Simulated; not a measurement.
LaN (rock salt, Fm-3m), PBEsol in a plane-wave PAW code, all energies at zero smearing, with the estimated change up to a 700 eV cutoff added, with one set of potentials and settings (totals compare only within such a set). Cell of 2 atoms (1 La, 1 N): -6542.485 eV.

```json
[
 {"element": "La", "reference phase": "P6_3/mmc, 4 atoms in the cell", "E (eV/atom)": "-6161.2767"},
 {"element": "N", "reference phase": "P2_13, 8 atoms in the cell", "E (eV/atom)": "-378.4882"}
]
```

Formation energy per atom, worked out: (-6542.485 − 1×(-6161.2767) − 1×(-378.4882))/2 = -1.360 eV/atom (-131 kJ per mol of atoms), at 0 K, without zero-point energy or fitted corrections.

The start of the workflow was typed in or built on a structure type; the Crystallography Open Database files this formula in space group No. 225, but the cells were not matched. Whether it is the stable phase at ambient conditions was not checked. The cell was relaxed with PBEsol under the symmetry of its start. At this level the phase is dynamically unstable (imaginary phonons). The references are the lowest solids computed at this level, not always the standard phases (solids in place of the gases). Scalar-relativistic: spin–orbit coupling is off unless named, which matters more the heavier the elements.

Potentials: the later of the program's two PAW sets.
